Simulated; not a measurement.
A comparison from first-principles data. When phonons scatter at every half wavelength, the thermal conductivity falls to a floor that sound speeds and atom density alone fix.

α-quartz SiO2 serves as the reference. High-temperature limit of the Cahill–Pohl model. A layer 10 nm thick carries 3 GW/m².

Methods, by column: v_l, v_t, Young's modulus: r²SCAN, elastic tensor, Hill average; volume per atom: r²SCAN, relaxed cell; gap: r²SCAN.

Spin–orbit coupling is left out unless named; in separate runs it moves the gap by AgI −0.22 eV (r²SCAN); it moves the gap of AgCl by under 0.05 eV.

Model: κ_min = k_B n^(2/3)(v_l + 2v_t)/2.48 = 0.5567 (v_l + 2v_t)/V^(2/3); drop = flux × thickness/κ_min; relative value = κ_min/κ_min,ref.

| crystal | v_l (km/s) | v_t (km/s) | V (Å³/atom) | Young's modulus (GPa) | E_g (eV) | κ_min (W/(m·K)) | temperature drop (K) | κ_min (relative) |
|---|---|---|---|---|---|---|---|---|
| Na2S (anti-fluorite) | 5.51 | 3.24 | 23.00 | 48.7 | 3.09 | ? | ? | ? |
| AgI (wurtzite) | 2.54 | 0.95 | 35.58 | 13.9 | 1.86 | ? | ? | ? |
| α-quartz SiO2, reference | 6.07 | 4.09 | 12.62 | 95.7 | 6.60 | 1.464 | 20 | 1.00 |
| AgCl (rock salt) | 3.32 | 1.22 | 21.31 | 23.8 | 1.48 | ? | ? | ? |

Problem. Fill in the missing entries.

Solution. 
- AgCl: κ_min = 0.5567 × (3.32 + 2 × 1.22)/21.31^(2/3) = 0.417 W/(m·K); temperature drop: 3 GW/m² × 10 nm/0.417 = 72 K; relative κ_min: 0.417/1.464 = 0.28.
- AgI: κ_min = 0.5567 × (2.54 + 2 × 0.95)/35.58^(2/3) = 0.228 W/(m·K); temperature drop: 3 GW/m² × 10 nm/0.228 = 130 K; relative κ_min: 0.228/1.464 = 0.16.
- Na2S: κ_min = 0.5567 × (5.51 + 2 × 3.24)/23.00^(2/3) = 0.825 W/(m·K); temperature drop: 3 GW/m² × 10 nm/0.825 = 36 K; relative κ_min: 0.825/1.464 = 0.56.

In order of relative κ_min, lowest first: AgI (0.16 ± 0.0035), AgCl (0.28 ± 0.0064), Na2S (0.56 ± 0.013), α-quartz SiO2 (1.00 ± 0.022). The ± follows from allowances picked for this note (v_l 3 %, v_t 3 %, volume per atom 1 %), carried to first order and added in quadrature, each row's own inputs moving alone; ≈ joins neighbours closer than their two ± added in quadrature. 3 of the 3 others clearly beat the reference on this figure.

κ_min estimates the floor for disordered forms near or above the Debye temperature; it is no prediction for the crystal, which as a rule conducts more, and far more where bonds are stiff. Only crystals with gaps over 1.2 eV at this level were drawn, so that electrons carry little heat when undoped. Where several phases of a formula are at hand, those over 0.1 eV/atom above the lowest were not drawn (by r²SCAN where it compared them, else by the largest value; a layered or molecular lowest phase counts only with a dispersion term); other phases could lie lower still. Crystals of Pb, Bi, Tl or Hg, those whose gap spin–orbit coupling moves by over 0.3 eV, and those of Te, I or Sb with no such test at hand were not drawn. Rows were sampled with a lean to familiar crystals, related or not, whatever their agreement with measurement; tables with many equal figures were not kept. Limits of the draw: no hydrogen; for moduli and speeds, an anisotropy index under 2.5, no layered crystals; no unfamiliar magnets, and cubic perovskites only if shown or known to be stable. As a rule kept out of such tables: 4f compounds, open-shell compounds run without a Hubbard term, cells found unstable in the tests at hand, cells close to a higher symmetry, and runs set to a pressure or over 12 % in volume from the crystal's fullest run.
